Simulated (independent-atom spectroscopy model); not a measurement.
**KTe₂F₉: ion backscattering**

Material: KTe₂F₉, density 4.1 g/cm³ (from a DFT-relaxed cell). Simulated ion backscattering from a thin film (Rutherford cross sections with L'Ecuyer screening, mean atomic weights, no energy loss or resonances); ideal resolution, and atoms about as light as the ion give no peak.

Conditions: 2.3 MeV ⁴He ions, scattering angle 170°.

```
energy (keV)  assignment  relative intensity  kinematic factor  cross section (b/sr)
         984           F                12.4            0.4278                0.0736
        1530           K                 6.6            0.6651                 0.351
        2031          Te               100.0            0.8829                  2.66
```

Question: How do the shares of the listed intensity compare with the atomic fractions?

Answer: Te: 84.0 % of the intensity, 16.7 % of the atoms; F: 10.5 % of the intensity, 75.0 % of the atoms; K: 5.5 % of the intensity, 8.3 % of the atoms. The Rutherford cross section grows roughly as Z².
